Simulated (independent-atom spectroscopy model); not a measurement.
**X-ray reflectivity of CuO / ZrN / GaAs**

Calculated: specular X-ray reflectivity by Parratt recursion with Névot-Croce roughness and Henke factors; no beam divergence or background; θ is the grazing angle of incidence, not 2θ. Photon energy 8047.8 eV; layers from the top.

```
layer  density (g/cm³)  thickness (nm)  roughness of its top (nm)
  CuO             5.67            22.3                        0.1
  ZrN                7            20.2                       0.63
 GaAs             5.32       substrate                       0.15
```

(θ (°), log₁₀ R): (0.070, 0.00), (0.090, 0.00), (0.110, -0.01), (0.130, -0.01), (0.150, -0.01), (0.170, -0.01), (0.190, -0.01), (0.210, -0.01), (0.230, -0.02), (0.250, -0.02), (0.270, -0.02), (0.290, -0.03), (0.310, -0.05), (0.330, -0.11), (0.350, -1.29), (0.370, -0.44), (0.390, -0.67), (0.410, -1.40), (0.430, -1.33), (0.450, -1.89), (0.470, -1.85), (0.490, -1.36), (0.510, -1.40), (0.530, -1.78), (0.550, -2.11), (0.570, -1.97), (0.590, -2.08), (0.610, -2.59), (0.630, -2.49), (0.650, -2.05), (0.670, -1.98), (0.690, -2.19), (0.710, -2.61), (0.730, -2.67), (0.750, -2.50), (0.770, -2.61), (0.790, -3.02), (0.810, -2.99), (0.830, -2.58), (0.850, -2.46)

The reflectivity stays below one half from 0.35° on. Away from its ends the grid shows 7 minima deeper than 0.02 in log₁₀ R, and log₁₀ R is -2.5 at 0.85°.
